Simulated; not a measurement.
A run. Input:

Input:
```yaml
crystal:
  lattice:
    - [-1.6428060555, 1.6428060555, 1.6428060555]
    - [1.6428060555, -1.6428060555, 1.6428060555]
    - [1.6428060555, 1.6428060555, -1.6428060555]
  atoms:
    - { symbol: Ta, position: [0.0, 0.0, 0.0] }
kpoints:
  mp_grid: { grid: [17, 17, 17] }
  band_path:
    path:
      - [[0.0, 0.0, 0.0], [0.5, -0.5, 0.5], [0.0, 0.0, 0.5], [0.0, 0.0, 0.0], [0.25, 0.25, 0.25], [0.5, -0.5, 0.5]]  # Γ-H-N-Γ-P-H
      - [[0.25, 0.25, 0.25], [0.0, 0.0, 0.5]]  # P-N
    npoints: 18
basis: { xc_grid: 2 }
hamiltonian:
  xc: pbe
  dispersion: d3bj
  pseudopotentials: { kind: paw }
scf:
  n_extra_bands: 8
  convergence: { dr2_threshold: 0.0000000001 }
  occupations: { method: gaussian, width: 0.1 }
checkpoint: { write: metal.run }
output:
  forces: true
  stress: true
  eigenvalues: true
  cutoff_correction: 700 eV
  dos:
    e_range: [-15.0, 12.0]
    de: 0.05
    nscf_kmesh: { grid: [27, 27, 27] }
    projected: { site_lists: { cell: [Ta] } }
```

Output (shortened):

```
Pseudopotential: Ta, paw, valence charge 13
Functional definition: PBE
Crystal: 1 atoms, lattice volume = 17.734 Å³
Basis set: ecut = 420 eV, 369 PW (Γ), exchange–correlation on 40×40×40 points (8 copies of the dense FFT grid, shifted against one another)
Bands: 15, of which v1, the nominal top of the filled ones, is band 7 counted from 1 (6 counted from 0)
Symmetry: 48 space group operations
Space group: Im-3m (ITA 229), of the structure as read, at distance tolerance 2.6e-5 Å
k-points: 165 of 4913
SCF iter   1: F=—  HF=-9932.917871 eV  |F-HF|=—  |Δ(HF+E_count)|=         —  Δρ=2.23e-3  dr2=2.83e-4  ethr=1.77e-3  ⟨swp⟩=5.2  Hψ=12679  notcnv=0  defer=217
preconditioner: auto → none
SCF iter   2: F=—  HF=-9932.917584 eV  |F-HF|=—  |Δ(HF+E_count)|=   2.86e-4  Δρ=1.05e-3  dr2=6.80e-5  ethr=2.17e-6  ⟨swp⟩=2.2  Hψ=4670  notcnv=0  defer=225
SCF iter   3: F=—  HF=-9932.917643 eV  |F-HF|=—  |Δ(HF+E_count)|=   5.81e-5  Δρ=4.40e-4  dr2=1.03e-5  ethr=5.23e-7  ⟨swp⟩=1.0  Hψ=2054  notcnv=0  defer=225
SCF iter   4: F=—  HF=-9932.917655 eV  |F-HF|=—  |Δ(HF+E_count)|=   1.21e-5  Δρ=2.69e-5  dr2=6.40e-8  ethr=7.95e-8  ⟨swp⟩=1.8  Hψ=2394  notcnv=0  defer=225
SCF iter   5: F=—  HF=-9932.917655 eV  |F-HF|=—  |Δ(HF+E_count)|=   5.71e-7  Δρ=1.09e-5  dr2=1.19e-8  ethr=4.92e-10  ⟨swp⟩=1.7  Hψ=2451  notcnv=0  defer=225
SCF iter   6: F=—  HF=-9932.917655 eV  |F-HF|=—  |Δ(HF+E_count)|=   4.78e-9  Δρ=1.29e-6  dr2=2.25e-10  ethr=9.16e-11  ⟨swp⟩=1.4  Hψ=2162  notcnv=0  defer=225
SCF iter   7: F=-9932.917655 eV  HF=-9932.917655 eV  |F-HF|=1.82e-11  |Δ(HF+E_count)|=  1.06e-10  Δρ=3.70e-7  dr2=2.09e-11  ethr=1.00e-12  ⟨swp⟩=8.4  Hψ=8947  notcnv=0
SCF 1 converged in 7 iterations: F = -9932.917655 eV  dr2 = 2.09e-11
NSCF: frozen V_eff on 110 k-points
NSCF: frozen V_eff on 560 k-points
SCF converged after 7 iterations
Free energy (F): -9932.917655 eV
Harris-Foulkes:  -9932.917655 eV  (|F-HF|=1.82e-11)
Internal energy: -9932.911327 eV  (E = F + TS)
E sigma→0 (E₀):  -9932.914491 eV
Entropy (-TS):   -0.006328 eV (-6.328 meV/atom)
Estimated correction to a cutoff of 700 eV: -0.000886 eV
Fermi energy:    18.968084 eV
--- Per-component energies (eV) ---
  E_band       = -98.861220
  E_kinetic    = 366.774694
  E_local      = -538.551410  (includes V_loc(G=0)·N_el)
  E_nonlocal   = 15.089486
  E_hartree    = 187.728336
  E_xc         = -218.753542
  E_vxc        = -204.442177  (∫ρ·V_xc dr)
  E_paw        = -8396.797995  (= ΣΔE_a)
  E_vpaw       = -113.188531  (= ΣTr[D̂ρ^β])
  E_aug_tail   = 0.000148  (compensation charges beyond the density's cutoff)
  E_ewald      = -1347.727635
  E_disp       = -0.673409  (pairwise vdW)
  E_smearing   = -0.006328  (= −TS)
  E_closure    =  0.000000  (closes the sum)
  Σ components = -9932.917655   (vs F -9932.917655, Δ=0.00e0)
  [band-id]    e_kinetic+e_local+e_nonlocal+2·e_hartree+e_vxc+e_vpaw+e_augmentation_tail = -98.861117   (vs E_band -98.861220, Δ=1.02e-4)
--- Forces (eV/Å), atoms counted from 1 ---
  atom   1  Ta     0.00000000     0.00000000     0.00000000
  max |Σ_I F_I| component: 0.0 eV/Å
--- Stress (GPa, compression-positive) ---
       -0.001302       0.000000       0.000000
        0.000000      -0.001302       0.000000
        0.000000       0.000000      -0.001302
  P = ⅓ Tr σ = -0.0013 GPa (-0.013 kbar)
--- Band table (eV; the first three rows and the last of 165) ---
  k-point 0: bands = ["-48.0622", "-13.9906", "-13.9906", "-13.9906", "11.0139", "19.7057", "19.7057", "19.7057", "23.0353", "23.0353", "33.6547", "33.6547", "33.6547", "45.1095", "45.1095"]
  k-point 1: bands = ["-48.0580", "-14.0361", "-14.0045", "-13.9908", "11.1712", "19.6021", "19.6763", "19.8607", "22.8635", "23.0351", "33.7983", "33.9260", "34.0780", "43.5968", "44.4152"]
  k-point 2: bands = ["-48.0460", "-14.1649", "-14.0444", "-13.9916", "11.6242", "19.3198", "19.5487", "20.3202", "22.5226", "23.0444", "34.1551", "34.7090", "35.1356", "41.6555", "42.8877"]
  k-point 164: bands = ["-47.8474", "-14.8520", "-14.8439", "-14.8439", "15.1150", "15.1351", "25.3933", "25.3933", "25.8554", "27.4523", "28.3524", "28.3524", "35.2678", "42.1338", "42.2819"]
```

Cost: roughly 10 core-seconds on shared cores.

The PBE+D3(BJ) relaxation kept the symmetry of its start. The run is not spin-polarised. The pairwise dispersion correction was not fitted to metals. Spin–orbit coupling is left out wherever it is not named.

Potentials: the later of the program's two PAW sets.

The program is a plane-wave DFT code.
